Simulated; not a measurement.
A run. Input:

Input:
```yaml
crystal:
  lattice:
    - [-2.1446660138, 2.1446660138, 7.5202809216]
    - [2.1446660138, -2.1446660138, 7.5202809216]
    - [2.1446660138, 2.1446660138, -7.5202809216]
  atoms:
    - { symbol: La, position: [0.7496893334, 0.2496893334, 0.5] }
    - { symbol: La, position: [0.9996893334, 0.9996893334, 0.0] }
    - { symbol: Ge, position: [0.1690362385, 0.6690362385, 0.5] }
    - { symbol: Ge, position: [0.4190362385, 0.4190362385, 0.0] }
    - { symbol: Pt, position: [0.335264428, 0.835264428, 0.5] }
    - { symbol: Pt, position: [0.585264428, 0.585264428, 0.0] }
kpoints:
  mp_grid: { grid: [13, 13, 13] }
  band_path:
    path:
      - [[0.0, 0.0, 0.0], [0.0, 0.0, 0.5], [0.25, 0.25, 0.25], [0.0, 0.5, 0.0], [0.0, 0.0, 0.0], [0.5, 0.5, -0.5], [0.2703325205, 0.7296674795, -0.2703325205]]  # Γ-X-P-N-Γ-M-S
      - [[-0.2703325205, 0.2703325205, 0.2703325205], [0.0, 0.0, 0.0]]  # S_0-Γ
      - [[0.0, 0.0, 0.5], [-0.0406650411, 0.0406650411, 0.5]]  # X-R
      - [[0.5, 0.5, -0.0406650411], [0.5, 0.5, -0.5]]  # G-M
    npoints: 12
hamiltonian:
  xc: r2scan
  pseudopotentials: { kind: paw }
scf:
  n_extra_bands: 12
  convergence: { dr2_threshold: 0.0000000001 }
  occupations: { method: gaussian, width: 0.05 }
checkpoint: { write: metal.run }
output:
  forces: true
  stress: true
  eigenvalues: true
  cutoff_correction: 700 eV
  dos:
    e_range: [-15.0, 12.0]
    de: 0.05
    nscf_kmesh: { grid: [20, 20, 20] }
    projected: { site_lists: { cell: [Ge, La, Pt] } }
```

Output (shortened):

```
basis.fft_grid_basis auto: the FFT boxes are laid along the combinations [[1, 0, 1], [0, 1, 1], [0, 0, 1]] of the cell's own vectors, 4.289, 4.289 and 8.109 Å …
La: projections on atomic orbitals take those of the free atom [Kr 4d10] 4f0 5s2 5p6 5d1 6s2, of charge +0.00 (hamiltonian.pseudopotentials.projection_atoms) …
Pseudopotential: La, paw, valence charge 11
Pseudopotential: Ge, paw, valence charge 14
Pseudopotential: Pt, paw, valence charge 18
Functional definition: r2SCAN
Crystal: 6 atoms, lattice volume = 138.361 Å³
Basis set: ecut = 500 eV, 3547 PW (Γ), FFT grids on a1+a3, a2+a3, a3, exchange–correlation on 128×128×240 points (64 copies of the dense FFT grid, shifted against one another)
Bands: 55, of which v1, the nominal top of the filled ones, is band 43 counted from 1 (42 counted from 0)
Symmetry: 8 space group operations
Space group: I41md (ITA 109), of the structure as read, at distance tolerance 5.2e-5 Å
k-points: 196 of 2197 (time reversal used)
SCF iter   1: F=—  HF=-46215.989381 eV  |F-HF|=—  |Δ(HF+E_count)|=         —  Δρ=1.54e-2  dr2=6.92e-1  dr2_τ=7.63e-2  ethr=1.77e-3  ⟨swp⟩=5.9  Hψ=36689  notcnv=0  defer=62
preconditioner: auto → Kerker (q_TF=auto, 2.520 Å⁻¹)
SCF iter   2: F=—  HF=-46215.993869 eV  |F-HF|=—  |Δ(HF+E_count)|=   4.49e-3  Δρ=5.59e-3  dr2=1.10e-1  dr2_τ=1.53e-2  ethr=8.04e-4  ⟨swp⟩=3.1  Hψ=16864  notcnv=0  defer=1368
SCF iter   3: F=—  HF=-46215.983116 eV  |F-HF|=—  |Δ(HF+E_count)|=   1.08e-2  Δρ=2.78e-3  dr2=2.55e-2  dr2_τ=3.62e-4  ethr=1.28e-4  ⟨swp⟩=3.9  Hψ=15420  notcnv=0  defer=1368
SCF iter   4: F=—  HF=-46215.979180 eV  |F-HF|=—  |Δ(HF+E_count)|=   3.94e-3  Δρ=6.84e-4  dr2=1.28e-3  dr2_τ=5.29e-5  ethr=2.96e-5  ⟨swp⟩=3.2  Hψ=16245  notcnv=0  defer=1368
SCF iter   5: F=—  HF=-46215.979161 eV  |F-HF|=—  |Δ(HF+E_count)|=   1.88e-5  Δρ=3.47e-4  dr2=2.17e-4  dr2_τ=7.36e-6  ethr=1.48e-6  ⟨swp⟩=2.2  Hψ=16920  notcnv=0  defer=1368
SCF iter   6: F=—  HF=-46215.979097 eV  |F-HF|=—  |Δ(HF+E_count)|=   6.39e-5  Δρ=1.30e-4  dr2=3.94e-5  dr2_τ=5.92e-7  ethr=2.53e-7  ⟨swp⟩=2.1  Hψ=16951  notcnv=0  defer=1368
SCF iter   7: F=—  HF=-46215.979107 eV  |F-HF|=—  |Δ(HF+E_count)|=   1.03e-5  Δρ=4.22e-5  dr2=4.33e-6  dr2_τ=1.80e-7  ethr=4.59e-8  ⟨swp⟩=2.1  Hψ=16753  notcnv=0  defer=1368
SCF iter   8: F=—  HF=-46215.979104 eV  |F-HF|=—  |Δ(HF+E_count)|=   3.11e-6  Δρ=1.53e-5  dr2=3.81e-7  dr2_τ=4.91e-8  ethr=5.04e-9  ⟨swp⟩=2.6  Hψ=18571  notcnv=0  defer=1368
SCF iter  12: F=-46215.979104 eV  HF=-46215.979104 eV  |F-HF|=2.91e-11  |Δ(HF+E_count)|=  3.64e-11  Δρ=4.74e-8  dr2=5.33e-12  dr2_τ=2.19e-13  ethr=1.00e-12  ⟨swp⟩=12.4  Hψ=52324  notcnv=0
SCF 1 converged in 12 iterations: F = -46215.979104 eV  dr2 = 5.33e-12
NSCF: frozen V_eff on 112 k-points
NSCF: frozen V_eff on 641 k-points
WARN: pass on a band path, mesh or list of k-points …
SCF converged after 12 iterations
Free energy (F): -46215.979104 eV
Harris-Foulkes:  -46215.979104 eV  (|F-HF|=2.91e-11)
Internal energy: -46215.973384 eV  (E = F + TS)
E sigma→0 (E₀):  -46215.976244 eV
Entropy (-TS):   -0.005720 eV (-0.953 meV/atom)
Estimated correction to a cutoff of 700 eV: -0.009431 eV
Fermi energy:    13.815367 eV
--- Per-component energies (eV) ---
  E_band       = -825.417377
  E_kinetic    = 1885.465141
  E_local      = -10185.018829  (includes V_loc(G=0)·N_el)
  E_nonlocal   = 1430.810760
  E_hartree    = 4244.470921
  E_xc         = -906.181862
  E_vxc        = -1137.737365  (∫ρ·V_xc dr)
  E_paw        = -33904.928509  (= ΣΔE_a)
  E_vpaw       = -1376.205640  (= ΣTr[D̂ρ^β])
  E_aug_tail   = 0.000340  (compensation charges beyond the density's cutoff)
  E_vtau       = 68.326319  (kinetic-family band-sum trace: ∫τ·v_τ [+ j·A + Jᵃ·Aᵃ] dr)
  E_ewald      = -8778.093850
  E_core_change = -2.497496  (= ΣΔE_core)
  E_smearing   = -0.005720  (= −TS)
  E_closure    = 0.000000  (closes the sum)
  Σ components = -46215.979104   (vs F -46215.979104, Δ=0.00e0)
  [band-id]    e_kinetic+e_local+e_nonlocal+2·e_hartree+e_vxc+e_vpaw+e_augmentation_tail+e_vtau = -825.417433   (vs E_band -825.417377, Δ=-5.51e-5)
--- Forces (eV/Å), atoms counted from 1 ---
  atom   1  La     0.00000000     0.00000000    -0.00038996
  atom   2  La     0.00000000     0.00000000    -0.00038996
  atom   3  Ge     0.00000000     0.00000000    -0.00033387
  atom   4  Ge     0.00000000     0.00000000    -0.00033387
  atom   5  Pt     0.00000000     0.00000000     0.00072397
  atom   6  Pt     0.00000000     0.00000000     0.00072397
  max |Σ_I F_I| component: 2.68e-7 eV/Å
--- Stress (GPa, compression-positive) ---
        0.002601       0.000000       0.000000
        0.000000       0.002601       0.000000
        0.000000       0.000000       0.003524
  P = ⅓ Tr σ = 0.0029 GPa (0.029 kbar)
--- Band table (eV; the first three rows and the last of 196) ---
  k-point 0: bands = ["-86.6516", "-86.6516", "-40.3351", "-40.3334", "-40.3284", "-40.3284", "-40.1808", "-40.1808", "-19.9763", "-19.9485", "-10.7737", "-10.7713", "-10.7619", "-10.7612", "-10.7607", "-10.7581", "-10.7581", "-10.7550", "-10.7550", …
  k-point 1: bands = ["-86.6516", "-86.6516", "-40.3351", "-40.3334", "-40.3285", "-40.3285", "-40.1808", "-40.1808", "-19.9739", "-19.9473", "-10.7734", "-10.7710", "-10.7622", "-10.7614", "-10.7606", "-10.7583", "-10.7579", "-10.7553", "-10.7553", …
  k-point 2: bands = ["-86.6516", "-86.6516", "-40.3349", "-40.3335", "-40.3287", "-40.3286", "-40.1809", "-40.1809", "-19.9675", "-19.9440", "-10.7725", "-10.7703", "-10.7627", "-10.7618", "-10.7603", "-10.7591", "-10.7576", "-10.7562", "-10.7561", …
  k-point 195: bands = ["-86.6516", "-86.6516", "-40.3343", "-40.3342", "-40.3285", "-40.3284", "-40.1808", "-40.1807", "-19.9616", "-19.9614", "-10.7730", "-10.7729", "-10.7617", "-10.7617", "-10.7578", "-10.7576", "-10.7560", "-10.7559", "-10.7556", …
```

Cost: very roughly 13 core-minutes on shared cores.

Space group I4_1md. The first step of the workflow began from a Materials Project structure, measured or hypothetical; the Crystallography Open Database copy checked does not list it. With Ge and Pt taken as one species the cell has the higher symmetry I4_1/amd, so it may be an ordered model of a mixed-site phase. Whether it is the stable phase at ambient conditions was not checked. Symmetry was held in the r²SCAN relaxation; its stability against distortions is not shown here. The run is not spin-polarised. Scalar-relativistic: spin–orbit coupling is off unless named, which matters more the heavier the elements.

Potentials: the later of the program's two PAW sets.

The program is a plane-wave DFT code.
